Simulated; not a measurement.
AlN:
```
CELL_PARAMETERS angstrom
      0.00000     2.02262     2.02262
      2.02262     0.00000     2.02262
      2.02262     2.02262     0.00000
ATOMIC_POSITIONS crystal
  N  0.00000 0.00000 0.00000
  Al 0.50000 0.50000 0.50000
```

Relaxed with PBEsol. Special points in fractions of this cell's reciprocal vectors: Γ (0.000, 0.000, 0.000); X (0.500, 0.000, 0.500); U (0.625, 0.250, 0.625); K (0.375, 0.375, 0.750); L (0.500, 0.500, 0.500); W (0.500, 0.250, 0.750).

**Question.** List the band energies nearest the valence-band maximum at these points for PBEsol in a plane-wave PAW code.

**Answer.** In eV from the valence-band maximum; about four levels below and three above (degenerate sets whole), none deeper than 8.9 eV; … stands for higher levels left out; points with the same levels are listed once.

```
k              below             above
-  -----------------  ----------------
Γ     0.00 0.00 0.00            5.63 …
X  -7.43 -2.82 -2.82   4.55 5.14 13.95
U  -6.57 -5.50 -2.31   5.76 9.15 12.69
L  -8.35 -1.09 -1.09  6.04 10.90 10.90
W  -5.75 -5.75 -3.94  8.05 10.59 10.59
```

Space group Fm-3m (rock salt). This is a known high-pressure phase of the composition, computed here at zero pressure and temperature. The cell was relaxed with PBEsol under the symmetry of its start; phonons on a q-mesh show no instability.

Potentials: the later of the program's two PAW sets.
